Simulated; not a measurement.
Question: Each is relaxed and computed with an electronic-structure code at the r²SCAN level (PAW). Which is the only metal?
A. SiB3, Imma (Pearson symbol oI64)
B. Li2SiS3, Cmc2_1 (Li on 8b, Si on 4a, S on 8b, S on 4a)
C. SrMoO4, I4_1/a (Sr on 4a, Mo on 4b, O on 16f)
D. Y2Si4Mo3, P2_1/c (Pearson symbol mP18)

Answer: D, Y2Si4Mo3, P2_1/c (Pearson symbol mP18). Y2Si4Mo3: metal; SrMoO4: gap 4.16 eV (direct); SiB3: gap 1.54 eV (indirect); Li2SiS3: gap 3.46 eV (indirect). Standing as an ambient phase not checked: Y2Si4Mo3, P2_1/c (Pearson symbol mP18); SrMoO4, I4_1/a (Sr on 4a, Mo on 4b, O on 16f); SiB3, Imma (Pearson symbol oI64); Li2SiS3, Cmc2_1 (Li on 8b, Si on 4a, S on 8b, S on 4a). All cells were relaxed under the symmetry of their starts (and spin orders); stability against distortions was not tested throughout. Rows with no word on spin ran without spin polarisation. Scalar-relativistic: spin–orbit coupling is off unless named, which matters more the heavier the elements.

Potentials: the later of the program's two PAW sets.
